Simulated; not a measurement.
Computed properties of Y

Y:
```cif
data_Y4
_chemical_formula_sum 'Y4'
_space_group_name_H-M_alt 'P63/mmc'
_space_group_IT_number 194
_space_group_name_Hall '-P 6c 2c'
_cell_length_a 3.59943
_cell_length_b 3.59943
_cell_length_c 11.57429
_cell_angle_alpha 90.000
_cell_angle_beta 90.000
_cell_angle_gamma 120.000
loop_
_atom_site_label
_atom_site_type_symbol
_atom_site_symmetry_multiplicity
_atom_site_Wyckoff_symbol
_atom_site_fract_x
_atom_site_fract_y
_atom_site_fract_z
_atom_site_occupancy
Y1 Y 2 a 0.00000 0.00000 0.00000 1
Y2 Y 2 c 0.33333 0.66667 0.25000 1
```

Space group P6_3/mmc (No. 194), dhcp (α-La type); conventional cell a = b = 3.5994 Å, c = 11.5743 Å, α = β = 90.00°, γ = 120.00°.

Method: PBE in a plane-wave PAW code. Structure relaxed to zero pressure with the same functional. Other levels are named where they apply.

**Cell and energy**

- Volume per atom: 32.47 Å³
- Density: 4.55 g/cm³

**Electronic structure**

- Electronic character: metallic (no gap)
- Density of states at the Fermi level: 1.7 states/eV per atom (mean over ±0.08 eV)
- Gap with spin–orbit coupling: none (metallic)

**Magnetism**

- Magnetic order = non-magnetic (starting moments vanished)

**Mechanics**

Bulk modulus (Birch–Murnaghan fit): 39.5 GPa
Pressure derivative B′: 3.2

The workflow started from a Materials Project entry (that database holds measured and hypothetical structures alike). Its sites differ from those of the usual phase in this space group: another stacking or structure type. The cell was relaxed with PBE under the symmetry of its start; its stability against distortions is not shown here. The workflow began spin-polarised and lost its moments. Axis ratios of metals converge slowly with the k-mesh, so a and c are less sure than the volume. Scalar-relativistic: spin–orbit coupling is off unless named, which matters more the heavier the elements.

Potentials: the later of the program's two PAW sets.
